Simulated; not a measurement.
### Question
GePt in space group Pnma (No. 62; Ge on 4c, Pt on 4c) is relaxed with PBE in a plane-wave PAW code. What lattice parameters of the conventional cell result?

### Answer
a = 5.836 Å, b = 3.752 Å, c = 6.164 Å.

### Question
Give the free coordinates with the occupied sites.

### Answer
In one choice of origin and axes:

```csv
atom,site,symmetry,x,y,z
Ge,4c,.m.,0.1865,0.2500,0.4117
Pt,4c,.m.,0.0017,0.7500,0.1924
```

### Question
Is it a metal or does it have a gap at this level?

### Answer
No gap at this level.

The cell was relaxed with PBE under the symmetry of its start. No spin polarisation was allowed. Spin–orbit coupling is left out wherever it is not named.

Potentials: the later of the program's two PAW sets.
